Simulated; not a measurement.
# WGe2N4 as a free-standing sheet: computed properties

WGe2N4:
```xyz
7
Lattice="3.0224 0.0000 0.0000 -1.5112 2.6175 0.0000 0.0000 0.0000 41.0000" Properties=species:S:1:pos:R:3 pbc="T T F"
N      0.0000     1.7450    16.7913
Ge     1.5112     0.8725    17.4058
N      1.5112     0.8725    19.2829
W      0.0000     0.0000    20.5000
N      1.5112     0.8725    21.7171
Ge     1.5112     0.8725    23.5942
N      0.0000     1.7450    24.2087
```
Free-standing layer in the xy plane with vacuum along z and no interaction between images.

Method: DFT-PBE with PAW potentials. Lattice and atoms are relaxed at this level; other levels are named.

**Structure**

```json
{
 "In-plane lattice": "a = 3.022 Å",
 "distance_between_the_outermost_nuclei": "7.42 Å"
}
```

**Electronic structure**

```json
{
  "band_gap": "1.25 eV (indirect)",
  "valence_band_maximum": "on the K–Γ line, 88 % of the way from K",
  "conduction_band_minimum": "at K",
  "Ionisation potential (Kohn–Sham)": "5.29 eV",
  "Electron affinity (Kohn–Sham)": "4.03 eV",
  "Electron effective mass, in the valley at K": "0.30 mₑ",
  "Electron effective mass with spin–orbit coupling, in the valley at K": "0.26 mₑ",
  "Hole effective mass with spin–orbit coupling, in the valley on the K–Γ line, 88 % of the way from K": "band 1: 0.56 along x (mₑ); band 2: 0.54 along x (mₑ); both bands are nearly flat along y, too flat for a reliable mass",
  "Gap with spin–orbit coupling": "1.24 eV"
}
```

Space group P-6m2 (MA2Z4 (prismatic core, outer Z over the empty site)-type). The layer was typed in or built on a layer type; whether it exists free-standing was not checked. The PBE relaxation kept the symmetry of its start; its stability against distortions is not shown here. No spin polarisation was allowed. Spin–orbit coupling is left out wherever it is not named.

Potentials: the later of the program's two PAW sets.
